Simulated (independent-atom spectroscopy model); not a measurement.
**Photoelectron survey of Hf₂SnC**

Material: Hf₂SnC, density 11.722 g/cm³ (from a DFT-relaxed cell). Peak areas are calculated for a homogeneous solid (computed cross sections, dipole angular factors, TPP-2M paths, tabulated binding energies of the elements, no chemical shifts). The TPP-2M gap parameter is set to 0, which shortens the paths if the solid is an insulator. Listed are full shells bound by more than 14 eV, with kinetic energy above 150 eV and area above 1 % of the strongest (a doublet is listed only if both partners pass the cuts on binding and kinetic energy, and then whole if its stronger partner passes 1 %); Auger lines and the 2s levels of N, O and F are left out, and shallow levels are bands in real solids.

Conditions: photon energy 1253.6 eV, 54.7° between source and analyser.

```csv
binding energy (eV),assignment,relative intensity
14.2,Hf 4f7/2,67.3
15.9,Hf 4f5/2,53.0
23.9,Sn 4d5/2,11.5
24.9,Sn 4d3/2,8.0
29.9,Hf 5p3/2,8.5
38.0,Hf 5p1/2,3.8
64.2,Hf 5s,4.1
83.6,Sn 4p,16.3
137.1,Sn 4s,4.6
211.5,Hf 4d5/2,100.0
220.0,Hf 4d3/2,67.9
284.2,C 1s,6.3
380.7,Hf 4p3/2,46.0
438.2,Hf 4p1/2,17.4
484.9,Sn 3d5/2,77.2
493.2,Sn 3d3/2,52.7
538.0,Hf 4s,14.3
714.6,Sn 3p3/2,32.3
756.5,Sn 3p1/2,14.6
884.7,Sn 3s,8.7
```

Question: How do the shares of the listed intensity compare with the atomic fractions?

Answer: Hf: 62.2 % of the intensity, 50.0 % of the atoms; Sn: 36.7 % of the intensity, 25.0 % of the atoms; C: 1.0 % of the intensity, 25.0 % of the atoms. Subshell cross sections and mean free paths differ from peak to peak.
